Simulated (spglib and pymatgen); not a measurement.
# TaSi$_{2}$ in P6₄22

```cif
data_Si6Ta3
_chemical_formula_sum 'Ta3 Si6'
_space_group_name_H-M_alt 'P6422'
_space_group_IT_number 181
_space_group_name_Hall 'P 64 2 (0 0 2)'
_cell_length_a 4.78379
_cell_length_b 4.78379
_cell_length_c 6.55281
_cell_angle_alpha 90.000
_cell_angle_beta 90.000
_cell_angle_gamma 120.000
loop_
_atom_site_label
_atom_site_type_symbol
_atom_site_symmetry_multiplicity
_atom_site_Wyckoff_symbol
_atom_site_fract_x
_atom_site_fract_y
_atom_site_fract_z
_atom_site_occupancy
Ta1 Ta 3 c 0.50000 0.00000 0.00000 1
Si1 Si 6 i 0.15839 0.31678 0.00000 1
```

Problem. What layers does a cut along (100) meet, and what is the surface unit cell?

Solution. Surface mesh 4.784 Å × 6.553 Å, angle 90.0°, area 31.35 Å². The stacking repeats (up to a lateral shift) every 4.143 Å. Layers (atoms within 0.1 Å grouped), per mesh:

```json
[
 {"layer": "1", "height (Å)": "0.00", "atoms": "Ta2", "gap to next (Å)": "0.76"},
 {"layer": "2", "height (Å)": "0.76", "atoms": "Si", "gap to next (Å)": "0.66"},
 {"layer": "3", "height (Å)": "1.42", "atoms": "Si2", "gap to next (Å)": "0.66"},
 {"layer": "4", "height (Å)": "2.07", "atoms": "Ta", "gap to next (Å)": "0.66"},
 {"layer": "5", "height (Å)": "2.73", "atoms": "Si2", "gap to next (Å)": "0.66"},
 {"layer": "6", "height (Å)": "3.38", "atoms": "Si", "gap to next (Å)": "0.76"}
]
```

Coordinates from mp-11192 of the Materials Project (computed, not measured). Analysis: spglib and pymatgen, 0.01 Å.
